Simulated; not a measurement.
```
SiC
1.0
    3.12259     0.00000     0.00000
   -1.56129     2.70424     0.00000
    0.00000     0.00000     5.22278
Si C
2 2
Direct
  0.33333   0.66667   0.25000
  0.66667   0.33333   0.75000
  0.33333   0.66667   0.75000
  0.66667   0.33333   0.25000
```

Task: Compute the reciprocal basis b1, b2, b3 (a_i·b_j = 2π δ_ij).

Result: rows in 1/Å:
```
2.0122  1.1617  0.0000
0.0000  2.3235  0.0000
0.0000  0.0000  1.2030
```

Zone volume 5.624 Å⁻³.

Task: How many irreducible k-points remain of a Γ-centred 18×18×10 mesh, with time reversal?

Result: 222 of 3240.

Cell and atoms are relaxed ones (PBE+D3(BJ), not spin-polarised). These elements were put into this structure type; it need not be a real phase. Worked out with spglib and pymatgen to 0.01 Å.
